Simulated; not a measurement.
The relaxed structure here is a generated cell of TiTe2: the first start was made by placing the elements on the sites of a structure type, and the end was not matched to a known phase here, so it may be hypothetical. Known forms of TiTe2 include space group No. 164.

One stationary structure of TiTe₂. Method: PBE (plane waves to 420 eV, PAW, scalar-relativistic).

```
CELL_PARAMETERS angstrom
      6.13844     0.00000     0.00000
      0.00000     7.04647     0.00000
      0.00000     0.00000     3.73554
ATOMIC_POSITIONS crystal
  Ti 0.50000 0.50000 0.50000
  Ti 0.00000 0.00000 0.00000
  Te 0.72394 0.84883 0.50000
  Te 0.22394 0.65117 0.00000
  Te 0.77606 0.34883 0.00000
  Te 0.27606 0.15117 0.50000
```

**Question.** Find the space group and the Wyckoff positions (tolerance 0.01 Å).

**Answer.** Space group Pnnm (No. 58); a = 6.1384 Å, b = 7.0465 Å, c = 3.7355 Å, α = β = γ = 90.00°

```
atom  site  symmetry       x       y       z
----  ----  --------  ------  ------  ------
Ti      2a     ..2/m  0.0000  0.0000  0.0000
Te      4g       ..m  0.2239  0.6512  0.0000
```

This is the AFLOW prototype AB2_oP6_58_a_g (as in Fe2C).

**Question.** Give the shortest distances between elements (the closest pairs, up to four, under 3.6 Å).

**Answer.** Te–Ti 2.74 Å; Te–Te 3.48 Å.

```json
{
  "volume_per_atom": "26.93 Å³",
  "density": "6.23 g/cm³",
  "band_gap": "no gap (metallic)",
  "Density of states at the Fermi level": "about 0.34 states/eV/atom (0.05 eV Fermi–Dirac broadening, 8×7×13 k-mesh)"
}
```

No spin polarisation in the result.

The run could not lose the symmetry of its start; a randomly shaken copy of 12 atoms returns to this structure.
